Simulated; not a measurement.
## CoO: magnetovolume behaviour

Theory: DFT r2SCAN+U, scalar-relativistic, plane waves, PAW.

```
Co O
1.0
    -1.53758    1.53758    2.14858
     1.53758   -1.53758    2.14858
     1.53758    1.53758   -2.14858
Co O
1 1
Direct
  0.00000 0.00000 0.00000
  0.50000 0.50000 0.00000
```

* plane-wave cutoff: 500 eV
* Γ-centred k-mesh: 12×12×12
* occupation rule: Gaussian smearing, 0.02 eV
* U_eff on Löwdin-orthogonalised atomic d orbitals: Co 3.32 eV
* list of starting moments (μB, in atom order): 3 0

The cell is scaled evenly at fixed fractional positions, V₀ being the volume of the cell shown; start: ferromagnetic. The states are those that the runs reached from these starts; a lower one can exist. Energies are extrapolated to zero smearing.

Site moments are spin moments in atom-centred spheres that scale with the neighbour distance.

```csv
V/V₀,E above lowest (meV/atom),P (GPa),cell moment (μB),site moments (μB)
1.000,0.0,-5.7,3.00,"Co +2.67, O +0.18"
1.057,35.8,-13.8,3.00,"Co +2.69, O +0.17"
1.132,?,?,?,?
1.226,266.6,-27.0,3.00,"Co +2.74, O +0.14"
```

Problem. Fill in the withheld rows.

Solution. The withheld rows:

```
 V/V₀  E above lowest (meV/atom) P (GPa) cell moment (μB) site moments (μB)
1.132                      120.8    -21.2              3.00  Co +2.71, O +0.16
```

Cost: 4 runs of about 33 core-minutes in all, on Arm Neoverse V1 (shared hosts).